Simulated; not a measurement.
Given:

HfO$_{2}$ (rutile)

```xyz
12
Lattice="9.5778 0.0000 0.0000 4.7889 4.7889 0.0000 0.0000 0.0000 3.1858" Properties=species:S:1:pos:R:3 pbc="T T T"
Hf     0.0000     0.0000     0.0000
Hf     4.7889     0.0000     0.0000
Hf     2.3945     2.3945     1.5929
Hf     7.1834     2.3945     1.5929
O     10.5122     3.8546     1.5929
O      5.7233     3.8546     1.5929
O      3.8546     0.9344     1.5929
O      8.6435     0.9344     1.5929
O      3.3288     3.3288     0.0000
O      8.1177     3.3288     0.0000
O      1.4601     1.4601     0.0000
O      6.2490     1.4601     0.0000
```

The atoms are displaced by Q × the pattern below (from a DFPT mode at M = (0.5, 0.5, 0.0), largest move 1; Q in Å), at fixed cell. It is one choice among 2 degenerate patterns. (q is in reciprocal vectors of the primitive cell; the cell shown is doubled to hold the pattern.)

| atom | x | y | z |
|---|---|---|---|
| O5 | 0.707 | 0.707 | 0.000 |
| O6 | -0.707 | -0.707 | 0.000 |
| O7 | -0.707 | -0.707 | 0.000 |
| O8 | 0.707 | 0.707 | 0.000 |
| O9 | -0.623 | 0.623 | 0.000 |
| O10 | 0.623 | -0.623 | 0.000 |
| O11 | 0.623 | -0.623 | 0.000 |
| O12 | -0.623 | 0.623 | 0.000 |

Atoms not listed stay in place.

The numbers are results of LDA (plane waves to 420 eV, PAW, scalar-relativistic), not measurements. k mesh 7×7×10 (Γ-centred), Fermi-Dirac smearing 0.05 eV. E stands for the smeared free energy. HfO2 is run without spin polarisation. HfO2 was relaxed with its symmetry unable to fall. Spin-orbit coupling is left out, though Hf is heavy. This structure of HfO2 comes from the Materials Project and wasn't matched to a measured cell, so whether it has been observed is unchecked; the measured ambient cells at hand have space group No. 14 or 225. The zero of ΔE is the undisplaced structure.

The scan covers Q from -0.180 to 0.180 Å in 13 points.

Task: Is this a single well or a double well?

Result: A single well with its minimum at or next to zero displacement.

Task: Which space group does the distorted structure have?

Result: Pbam (No. 55), lowered from P4_2/mnm.

Task: What is the energy change at Q = 0.180 Å?

Result: 502 meV/cell.

Task: What harmonic wavenumber does the curvature at Q = 0 give?

Result: 269 cm⁻¹.

(A displaced cell: forces are minus the slopes of the energy, force constants its curvatures, and phonons follow from these.)
